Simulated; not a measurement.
# Energy against volume for RbH (rock salt)

RbH (rock salt), conventional cell a = b = c = 6.006 Å, α = β = γ = 90.00°. The calculation uses the primitive cell of 2 atoms, to which meshes and values per cell refer.

Equation-of-state scan: isotropic scaling of the cell above, V₀ being its volume. Symmetry pins the atoms to their sites.

These are r2SCAN (plane waves to 500 eV, PAW, scalar-relativistic) values and carry that method's errors. k mesh 10×10×10 (Γ-centred), Fermi-Dirac smearing 0.05 eV. E stands for the smeared free energy. Stress and pressure are positive under compression. RbH was relaxed with its symmetry unable to fall. The zero of ΔE is the relaxed starting cell.

| V (Å³/atom) | ΔE (meV/atom) | P (GPa) |
|---|---|---|
| 22.750 | 34.2 | 2.92 |
| 23.616 | 20.6 | 2.14 |
| 24.483 | 10.9 | 1.47 |
| 25.350 | 4.5 | 0.89 |
| 26.216 | 1.0 | 0.41 |
| 27.083 | 0.0 | -0.01 |
| 27.950 | 1.0 | -0.37 |
| 28.816 | 3.9 | -0.67 |
| 29.683 | 8.2 | -0.93 |
| 30.550 | 13.9 | -1.16 |
| 31.416 | 20.7 | -1.35 |

Summary:

- Pressure at the smallest volume: 2.92 GPa
- Energy cost of the largest compression: 34.2 meV/atom
- Energy cost of the largest expansion: 20.7 meV/atom
- Bulk modulus B₀ (third-order Birch-Murnaghan fit): 12.1 GPa
- Pressure derivative B₀′ (fit): 3.8
- Equilibrium volume of the fit: 27.06 Å³/atom
- Pressure for 5 % compression (fit): 0.7 GPa

(Under strain, the slope of the energy per volume gives the stress and its curvature an elastic modulus.)
